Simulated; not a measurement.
An input:

Input:
```yaml
crystal:
  lattice:
    - [0.0, 3.694251569, 3.694251569]
    - [3.694251569, 0.0, 3.694251569]
    - [3.694251569, 3.694251569, 0.0]
  atoms:
    - { symbol: W, position: [0.75, 0.75, 0.75] }
    - { symbol: W, position: [0.5, 0.5, 0.5] }
    - { symbol: W, position: [0.125, 0.625, 0.125] }
    - { symbol: W, position: [0.125, 0.125, 0.125] }
    - { symbol: W, position: [0.625, 0.125, 0.125] }
    - { symbol: W, position: [0.125, 0.125, 0.625] }
kpoints:
  mp_grid: { grid: [10, 10, 10] }
  band_path:
    path:
      - [[0.0, 0.0, 0.0], [0.5, 0.0, 0.5], [0.625, 0.25, 0.625]]  # Γ-X-U
      - [[0.375, 0.375, 0.75], [0.0, 0.0, 0.0], [0.5, 0.5, 0.5], [0.5, 0.25, 0.75], [0.5, 0.0, 0.5]]  # K-Γ-L-W-X
    npoints: 18
basis: { xc_grid: 2 }
hamiltonian:
  xc: pbe
  pseudopotentials: { paw: { folder: ./paw }, kind: paw }
scf:
  n_extra_bands: 12
  convergence: { dr2_threshold: 0.0000000001 }
  occupations: { method: gaussian, width: 0.1 }
checkpoint: { write: metal.run }
output:
  forces: true
  stress: true
  eigenvalues: true
  cutoff_correction: 700 eV
  dos:
    e_range: [-15.0, 12.0]
    de: 0.05
    nscf_kmesh: { grid: [15, 15, 15] }
    projected: { site_lists: { cell: [W] } }
```

### Question
How many symmetry operations and irreducible k-points will the run report?

### Answer
48 operations, 47 of 1000 k-points.

### Question
With a cutoff of 420 eV, how many plane waves at Γ?

### Answer
1989.

It took very roughly 60 core-seconds on shared server cores.

Space group Fd-3m. The start of the workflow was typed in or built on a structure type; neither database checked (COD, Materials Project) lists it. It is not the phase usual at ambient conditions (space group No. 229). Symmetry was held in the PBE relaxation; whether a distortion lowers the energy is not shown. No spin polarisation was allowed. Spin–orbit coupling is left out wherever it is not named.

Potentials: the earlier of the program's two PAW sets.

The program is a plane-wave DFT code.
